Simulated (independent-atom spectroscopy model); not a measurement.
Angle-resolved photoemission from 14 nm InP on Si

Simulated: angle-resolved photoelectron peak ratio of a uniform film on a substrate, with effective attenuation lengths from TPP-2M inelastic mean free paths (nominal band gaps) corrected for elastic scattering by the single-scattering albedo, Dirac-Hartree-Slater cross sections, magic-angle geometry in the dipole approximation. Angles are from the surface normal. Film InP (4.75 g/cm³) on Si (2.33 g/cm³), photon energy 9251.7 eV, peaks In 2p3/2 (film) and Si 1s (substrate).

Attenuation lengths: 8.53 nm for the film peak in the film, 11.1 nm for the substrate peak in the film and 12.1 nm in the substrate.

The ratio is R = R∞·[1 − exp(−d/(L_f cos θ))]/exp(−d/(L_s cos θ)), with L_f and L_s the first two lengths and R∞ = 1.677 the ratio of the bulk signals, which holds the third.

| emission angle (°) | film/substrate ratio |
| --- | --- |
| 0 | 4.78 |
| 10 | 4.91 |
| 20 | 5.31 |
| 30 | 6.13 |
| 40 | 7.70 |
| 45 | 9.02 |
| 50 | 11.0 |
| 55 | 14.3 |
